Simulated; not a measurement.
A run. Input:

Input:
```yaml
crystal:
  lattice:
    - [5.2678314693, 0.0, 0.0]
    - [-2.6339157346, 4.5620758753, 0.0]
    - [0.0, 0.0, 4.131292761]
  atoms:
    - { symbol: Y, position: [0.0, 0.0, 0.0] }
    - { symbol: Zn, position: [0.0, 0.5, 0.5] }
    - { symbol: Zn, position: [0.5, 0.0, 0.5] }
    - { symbol: Zn, position: [0.5, 0.5, 0.5] }
    - { symbol: Zn, position: [0.3333333333, 0.6666666667, 0.0] }
    - { symbol: Zn, position: [0.6666666667, 0.3333333333, 0.0] }
kpoints:
  mp_grid: { grid: [9, 9, 10] }
  band_path:
    path:
      - [[0.0, 0.0, 0.0], [0.5, 0.0, 0.0], [0.3333333333, 0.3333333333, 0.0], [0.0, 0.0, 0.0], [0.0, 0.0, 0.5], [0.5, 0.0, 0.5], [0.3333333333, 0.3333333333, 0.5], [0.0, 0.0, 0.5]]  # Γ-M-K-Γ-A-L-H-A
      - [[0.5, 0.0, 0.5], [0.5, 0.0, 0.0]]  # L-M
      - [[0.3333333333, 0.3333333333, 0.5], [0.3333333333, 0.3333333333, 0.0]]  # H-K
    npoints: 12
hamiltonian:
  xc: r2scan
  pseudopotentials: { kind: paw }
scf:
  n_extra_bands: 12
  convergence: { dr2_threshold: 0.0000000001 }
  occupations: { method: gaussian, width: 0.1 }
checkpoint: { write: metal.run }
output:
  forces: true
  stress: true
  eigenvalues: true
  cutoff_correction: 700 eV
  dos:
    e_range: [-15.0, 12.0]
    de: 0.05
    nscf_kmesh: { grid: [14, 14, 15] }
    projected: { site_lists: { cell: [Y, Zn] } }
```

Output (shortened):

```
Pseudopotential: Y, paw, valence charge 11
Pseudopotential: Zn, paw, valence charge 12
Functional definition: r2SCAN
Crystal: 6 atoms, lattice volume = 99.284 Å³
Basis set: ecut = 500 eV, 2571 PW (Γ), exchange–correlation on 160×160×128 points (64 copies of the dense FFT grid, shifted against one another)
Bands: 48, of which v1, the nominal top of the filled ones, is band 36 counted from 1 (35 counted from 0)
Symmetry: 24 space group operations
Space group: P6/mmm (ITA 191), of the structure as read, at distance tolerance 4.6e-5 Å
k-points: 72 of 810
SCF iter   1: F=—  HF=-20490.233903 eV  |F-HF|=—  |Δ(HF+E_count)|=         —  Δρ=2.12e-2  dr2=3.78e-1  dr2_τ=1.15e-2  ethr=1.77e-3  ⟨swp⟩=6.9  Hψ=15329  notcnv=0  defer=83
preconditioner: auto → Kerker (q_TF=auto, 2.580 Å⁻¹)
SCF iter   2: F=—  HF=-20490.199133 eV  |F-HF|=—  |Δ(HF+E_count)|=   3.48e-2  Δρ=3.82e-3  dr2=5.21e-2  dr2_τ=1.60e-3  ethr=5.32e-4  ⟨swp⟩=2.0  Hψ=6789  notcnv=0  defer=395
SCF iter   3: F=—  HF=-20490.182633 eV  |F-HF|=—  |Δ(HF+E_count)|=   1.65e-2  Δρ=4.68e-3  dr2=4.47e-2  dr2_τ=2.55e-4  ethr=7.33e-5  ⟨swp⟩=2.0  Hψ=5761  notcnv=0  defer=395
SCF iter   4: F=—  HF=-20490.172679 eV  |F-HF|=—  |Δ(HF+E_count)|=   9.95e-3  Δρ=1.07e-3  dr2=3.52e-3  dr2_τ=6.01e-5  ethr=6.30e-5  ⟨swp⟩=2.2  Hψ=4212  notcnv=0  defer=395
SCF iter   5: F=—  HF=-20490.172791 eV  |F-HF|=—  |Δ(HF+E_count)|=   1.12e-4  Δρ=6.12e-4  dr2=7.23e-4  dr2_τ=2.36e-6  ethr=4.96e-6  ⟨swp⟩=2.8  Hψ=6571  notcnv=0  defer=386
SCF iter   6: F=—  HF=-20490.172770 eV  |F-HF|=—  |Δ(HF+E_count)|=   2.13e-5  Δρ=4.14e-4  dr2=1.34e-4  dr2_τ=1.02e-6  ethr=1.02e-6  ⟨swp⟩=2.0  Hψ=5310  notcnv=0  defer=386
SCF iter   7: F=—  HF=-20490.172748 eV  |F-HF|=—  |Δ(HF+E_count)|=   2.18e-5  Δρ=1.01e-4  dr2=1.83e-5  dr2_τ=1.95e-7  ethr=1.89e-7  ⟨swp⟩=2.0  Hψ=5342  notcnv=0  defer=386
SCF iter   8: F=—  HF=-20490.172762 eV  |F-HF|=—  |Δ(HF+E_count)|=   1.37e-5  Δρ=4.67e-5  dr2=4.67e-6  dr2_τ=1.18e-7  ethr=2.58e-8  ⟨swp⟩=2.0  Hψ=5426  notcnv=0  defer=386
SCF iter  13: F=-20490.172767 eV  HF=-20490.172767 eV  |F-HF|=2.18e-11  |Δ(HF+E_count)|=    0.00e0  Δρ=1.48e-7  dr2=1.38e-11  dr2_τ=7.64e-13  ethr=1.00e-12  ⟨swp⟩=10.6  Hψ=17880  notcnv=0
SCF 1 converged in 13 iterations: F = -20490.172767 eV  dr2 = 1.38e-11
NSCF: frozen V_eff on 111 k-points
NSCF: frozen V_eff on 192 k-points
SCF converged after 13 iterations
Free energy (F): -20490.172767 eV
Harris-Foulkes:  -20490.172767 eV  (|F-HF|=2.18e-11)
Internal energy: -20490.163335 eV  (E = F + TS)
E sigma→0 (E₀):  -20490.168051 eV
Entropy (-TS):   -0.009432 eV (-1.572 meV/atom)
Estimated correction to a cutoff of 700 eV: -0.003022 eV
Fermi energy:    11.605646 eV
--- Per-component energies (eV) ---
  E_band       = 150.745249
  E_kinetic    = 960.067150
  E_local      = -8778.005209  (includes V_loc(G=0)·N_el)
  E_nonlocal   = 3109.661946
  E_hartree    = 3693.600943
  E_xc         = -795.089565
  E_vxc        = -502.297664  (∫ρ·V_xc dr)
  E_paw        = -12064.242195  (= ΣΔE_a)
  E_vpaw       = -2054.636799  (= ΣTr[D̂ρ^β])
  E_aug_tail   = -0.000213  (compensation charges beyond the density's cutoff)
  E_vtau       = 28.754128  (kinetic-family band-sum trace: ∫τ·v_τ [+ j·A + Jᵃ·Aᵃ] dr)
  E_ewald      = -6615.089145
  E_core_change = -1.067047  (= ΣΔE_core)
  E_smearing   = -0.009432  (= −TS)
  E_closure    =  0.000000  (closes the sum)
  Σ components = -20490.172767   (vs F -20490.172767, Δ=0.00e0)
  [band-id]    e_kinetic+e_local+e_nonlocal+2·e_hartree+e_vxc+e_vpaw+e_augmentation_tail+e_vtau = 150.745226   (vs E_band 150.745249, Δ=-2.33e-5)
--- Forces (eV/Å), atoms counted from 1 ---
  atom   1  Y      0.00000000     0.00000000     0.00000000
  atom   2  Zn     0.00000000     0.00000000     0.00000000
  atom   3  Zn     0.00000000     0.00000000     0.00000000
  atom   4  Zn     0.00000000     0.00000000     0.00000000
  atom   5  Zn     0.00000000     0.00000000     0.00000000
  atom   6  Zn     0.00000000     0.00000000     0.00000000
  max |Σ_I F_I| component: 2.31e-18 eV/Å
--- Stress (GPa, compression-positive) ---
       -0.006886       0.000000       0.000000
        0.000000      -0.006886       0.000000
        0.000000       0.000000      -0.007036
  P = ⅓ Tr σ = -0.0069 GPa (-0.069 kbar)
--- Band table (eV; the first three rows and the last of 72) ---
  k-point 0: bands = ["-32.8976", "-12.2674", "-12.2674", "-12.1561", "1.0467", "2.8063", "3.1534", "3.1534", "3.2838", "3.2850", "3.2850", "3.4562", "3.4562", "3.5259", "3.5880", "3.5880", "3.6282", "3.7612", "3.7612", "4.0040", "4.0431", "4.0431", "4.1949", …
  k-point 1: bands = ["-32.8973", "-12.2667", "-12.2667", "-12.1637", "1.1422", "2.8345", "3.1348", "3.1782", "3.1782", "3.2999", "3.2999", "3.3495", "3.3495", "3.6359", "3.6771", "3.6771", "3.6931", "3.7301", "3.7301", "3.9814", "4.0764", "4.0764", "4.1936", …
  k-point 2: bands = ["-32.8964", "-12.2647", "-12.2647", "-12.1835", "1.4201", "2.9193", "2.9438", "3.2083", "3.2083", "3.2497", "3.2497", "3.3470", "3.3470", "3.6553", "3.6712", "3.6712", "3.7497", "3.7497", "3.9191", "3.9306", "4.1379", "4.1379", "4.1905", …
  k-point 71: bands = ["-32.8939", "-12.2673", "-12.2673", "-12.2315", "3.0557", "3.0557", "3.1317", "3.1748", "3.1748", "3.2922", "3.3772", "3.5083", "3.5083", "3.5138", "3.5138", "3.8574", "3.8574", "3.8934", "3.9420", "4.0347", "4.0366", "4.0366", …
```

Cost: around 2.9 core-minutes (rough) on shared cores.

The first step of the workflow began from a Materials Project structure, measured or hypothetical; the Crystallography Open Database files this formula in space group No. 191, but the cells were not matched. Its standing as an ambient phase is unchecked. Symmetry was held in the r²SCAN relaxation; its stability against distortions is not shown here. The run is not spin-polarised. Spin–orbit coupling is left out wherever it is not named.

Potentials: the later of the program's two PAW sets.

The program is a plane-wave DFT code.
